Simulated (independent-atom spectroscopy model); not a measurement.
# LaB₂Rh₂C: electron backscattering and penetration

Material: LaB₂Rh₂C, density 7.956 g/cm³ (from a DFT-relaxed cell). Simulated by single-scattering Monte Carlo in a thick homogeneous target (6000 tracks per energy, so values carry statistical noise): Dirac partial-wave elastic cross sections of free atoms and continuous slowing down by the Joy-Luo formula, without straggling or secondary electrons. Tracks are followed down to 3 % of the beam energy or 100 eV, whichever is larger.

Beam tilt 0° from the normal.

| beam (keV) | backscatter coefficient | mean exit energy / beam energy | depth holding 99 % of tracks (nm) | median deposition depth (nm) | radius holding 90 % of exits (nm) |
| --- | --- | --- | --- | --- | --- |
| 3 | 0.36 | 0.72 | 65 | 19 | 30 |
| 15 | 0.37 | 0.72 | 720 | 220 | 400 |
| 20 | 0.37 | 0.73 | 1200 | 350 | 640 |

Run: 1.4 s of CPU time on 1 thread of Intel(R) Xeon(R) Processor @ 2.60GHz (shared host), peak memory 0.87 GiB.
